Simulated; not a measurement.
A distorted cell of MgSe (rock salt):

```xyz
2
Lattice="0.0000 2.7542 2.7542 2.7542 0.0000 2.7542 2.7542 2.7542 0.0000" Properties=species:S:1:pos:R:3 pbc="T T T"
Se     0.0000     0.0000     0.0000
Mg     3.1942     2.7542     2.7542
```

Level of theory: PBE (plane waves to 420 eV, PAW, scalar-relativistic). k mesh 8×8×8 (Γ-centred), Fermi-Dirac smearing 0.05 eV. E stands for the smeared free energy. Compression counts positive. MgSe was relaxed with its symmetry unable to fall. The PAW data are the program's earlier set.

Task: What forces act on the atoms (eV/Å, Cartesian)?

Result: 
```csv
atom,Fx,Fy,Fz
Se1,2.084,0.000,0.000
Mg2,-2.084,0.000,0.000
```

Task: What is the stress tensor (GPa)?

Result: 
```
   17.7      0.0      0.0
    0.0     -1.0      0.0
    0.0      0.0     -1.0
```
The pressure, a third of the trace, is 5.3 GPa.

Task: In it atom 2 sits (0.440, 0.000, 0.000) Å away from its relaxed site. What is its energy relative to the relaxed cell?

Result: 325 meV/cell.

(A displaced cell: forces are minus the slopes of the energy, force constants its curvatures, and phonons follow from these.)
